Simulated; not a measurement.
# Settings compared: NbCrF₆

Run with:

```bash
dft run input.yaml --threads 1 --pin off --max-ram 2560MiB --backend cpu --events-out ev --progress --plain --runs-dir out
```

Input:

```yaml
crystal:
  lattice:
    - [0.0, 5.549756, 0.0]
    - [5.549756, 0.0, 0.0]
    - [2.774878, 2.774878, -4.23379]
  atoms:
    - { symbol: Nb, position: [0.0, 0.0, 0.0] }
    - { symbol: Cr, position: [0.5, 0.5, 0.0] }
    - { symbol: F, position: [0.244, 0.244, 0.0] }
    - { symbol: F, position: [0.244, 0.756, 0.0] }
    - { symbol: F, position: [0.756, 0.756, 0.0] }
    - { symbol: F, position: [0.756, 0.244, 0.0] }
    - { symbol: F, position: [0.216, 0.216, 0.568] }
    - { symbol: F, position: [0.784, 0.784, 0.432] }
  symmetry: { tolerance: 0.0003 }
kpoints:
  mp_grid: { grid: [4, 4, 4], shift: [0, 0, 0] }
magnetization:
  spin_polarized: false
scf:
  occupations: { method: fermi_dirac }
hamiltonian:
  pseudopotentials: { kind: paw }
  xc: r2scan
basis:
  ecutwfc: 500
output:
  forces: true
  stress: true
  eigenvalues: true
```

Origin of the cell: a database entry, scaled a little.

The smearing width isn't typed, so it takes its default of 0.1 eV.

Output of this run (shortened):

```
Pseudopotentials: kind: paw
Pseudopotential: Nb, paw, valence charge 13, recommended cutoff 500 eV (meta_gga), Nb.paw
Pseudopotential: Cr, paw, valence charge 14, recommended cutoff 500 eV (meta_gga), Cr.paw
Pseudopotential: F, paw, valence charge 7, recommended cutoff 500 eV (meta_gga), F.paw
Functional definition: r2SCAN
  exchange = r2scan_x(k0 = k0, k1 = k1, a1 = a1)
  correlation = r2scan_c
Crystal: 8 atoms, lattice volume = 130.400 Å³
Basis set: ecut = 500 eV, 3375 PW (Γ), exchange–correlation on 180×180×180 points (64 copies of the dense FFT grid, shifted against one another)
Bands: 43, of which v1, the nominal top of the filled ones, is band 35 counted from 1 (34 counted from 0)
Symmetry: 16 space group operations
[… 11 lines left out …]
Initial density: superposition of atomic densities (neutral atoms: chi_scale 0, normalization atom), corrected by the library's trained network
Functional: x = r2scan, c = r2scan; τ floored in thin density (d = 2e-4 eV/Å³)
SCF iter   1: F=—  HF=-12808.084897 eV  Δρ=2.67e-2  dr2=1.50e0  dr2_τ=3.90e-1
SCF iter   2: F=—  HF=-12808.606202 eV  Δρ=9.43e-2  dr2=2.27e1  dr2_τ=8.83e-1  recentre
SCF iter   3: F=—  HF=-12808.155746 eV  Δρ=1.83e-2  dr2=7.78e-1  dr2_τ=1.81e-2
SCF iter   4: F=—  HF=-12808.125477 eV  Δρ=7.80e-3  dr2=1.46e-1  dr2_τ=3.30e-3
SCF iter   5: F=—  HF=-12808.122098 eV  Δρ=5.39e-3  dr2=7.13e-2  dr2_τ=2.31e-3
SCF iter   6: F=—  HF=-12808.119987 eV  Δρ=3.19e-3  dr2=2.44e-2  dr2_τ=6.37e-4
SCF iter   7: F=—  HF=-12808.118970 eV  Δρ=2.16e-4  dr2=3.08e-5  dr2_τ=4.92e-6
SCF iter   8: F=—  HF=-12808.119094 eV  Δρ=3.26e-4  dr2=2.23e-4  dr2_τ=7.42e-6
SCF iter   9: F=—  HF=-12808.119087 eV  Δρ=1.42e-4  dr2=4.96e-5  dr2_τ=1.32e-6
SCF iter  10: F=—  HF=-12808.119086 eV  Δρ=3.34e-5  dr2=2.65e-6  dr2_τ=2.67e-8
SCF iter  11: F=-12808.119086 eV  HF=-12808.119086 eV  Δρ=4.00e-6  dr2=2.78e-8  dr2_τ=2.48e-9
SCF 1 converged in 11 iterations: F = -12808.119086 eV  dr2 = 2.78e-8
SCF converged after 11 iterations
Free energy (F): -12808.119086 eV
Harris-Foulkes:  -12808.119086 eV  (|F-HF|=2.31e-8)
Internal energy: -12807.904386 eV  (E = F + TS)
E sigma→0 (E₀):  -12808.011736 eV
Entropy (-TS):   -0.214699 eV (-26.837 meV/atom)
Fermi energy:    6.115039 eV
--- Per-component energies (eV) ---
  E_band       = -968.573076
  E_kinetic    = 1989.295206
  E_local      = -8384.540977  (includes V_loc(G=0)·N_el)
  E_nonlocal   = 639.571406
  E_hartree    = 3305.790112
  E_xc         = -778.192385
  E_vxc        = -1126.795618  (∫ρ·V_xc dr)
  E_paw        = -5514.636556  (= ΣΔE_a)
  E_vpaw       = -775.797641  (= ΣTr[D̂ρ^β])
  E_aug_tail   = 0.006218  (compensation charges beyond the density's cutoff)
  E_vtau       = 78.114113  (kinetic-family band-sum trace: ∫τ·v_τ [+ j·A + Jᵃ·Aᵃ] dr)
  E_ewald      = -4064.544303
  E_core_change = -0.653107  (= ΣΔE_core)
  E_smearing   = -0.214699  (= −TS)
  Σ components = -12808.119086   (vs F -12808.119086, Δ=0.00e0)
--- Forces (eV/Å), atoms counted from 1 ---
  atom   1  Nb    -0.000000     0.000000     0.000000
[… 2 lines left out …]
  atom   4  F     -1.232287     1.232287     0.000000
  atom   5  F     -1.232287    -1.232287     0.000000
  atom   6  F      1.232287    -1.232287     0.000000
  atom   7  F      0.000000     0.000000     4.186655
  atom   8  F      0.000000     0.000000    -4.186655
  max |Σ_I F_I| component: 8.88e-16 eV/Å
--- Stress (GPa, compression-positive) ---
        4.792620       0.000000       0.000000
        0.000000       4.792620       0.000000
        0.000000       0.000000       9.973392
  P = ⅓ Tr σ = 6.5195 GPa (65.195 kbar)
```

The same input was run again with these changes:

1. `scf.eigensolver.kind` default → davidson; `basis.precision` default → f64
2. `hamiltonian.hubbard` default → { sites: [{ species: Cr, l: d, u_eff: 3.0 }], double_counting: fll }; `scf.convergence.dr2_threshold` default → 1.0e-09
3. `basis.ecutwfc` 500 → "250 eV"
4. `basis.ecutrho_ratio` default → 1; `scf.max_iter` default → 80

```json
{"run": "base", "end": "converged", "SCF iterations": "11", "P (GPa)": "6.52", "max force component (eV/Å)": "4.187", "gap on mesh (eV)": "–", "moment (μB)": "–", "ΔE(σ→0) (meV/atom)": "0"}
{"run": "1", "end": "converged", "SCF iterations": "11", "P (GPa)": "6.52", "max force component (eV/Å)": "4.187", "gap on mesh (eV)": "–", "moment (μB)": "–", "ΔE(σ→0) (meV/atom)": "0.00"}
{"run": "2", "end": "converged", "SCF iterations": "22", "P (GPa)": "7.68", "max force component (eV/Å)": "3.376", "gap on mesh (eV)": "–", "moment (μB)": "–", "ΔE(σ→0) (meV/atom)": "–"}
{"run": "3", "end": "converged", "SCF iterations": "10", "P (GPa)": "4.91", "max force component (eV/Å)": "4.004", "gap on mesh (eV)": "–", "moment (μB)": "–", "ΔE(σ→0) (meV/atom)": "2261.58"}
{"run": "4", "end": "converged", "SCF iterations": "10", "P (GPa)": "9.59", "max force component (eV/Å)": "4.046", "gap on mesh (eV)": "–", "moment (μB)": "–", "ΔE(σ→0) (meV/atom)": "-271.70"}
```

Energies are compared only where functional, datasets, charge and starting cell are the same.

Not properties of the system: run 3 (too coarse or loose: `basis.ecutwfc` = "250 eV"), run 4 (a density cutoff below four times the waves').

Caveats of the base run: no spin polarisation, so a magnetic state may lie lower; the database entry stands far from equilibrium and may be faulty; the k mesh is coarse if the cell is a metal.

Run 3: the cutoff lies below the datasets' advice.
Run 4: the cutoff lies below the datasets' advice.

Time of the base run: 15 s on 1 thread of Arm Neoverse V1 (shared host), peak memory 0.82 GiB, from the program's own first density.
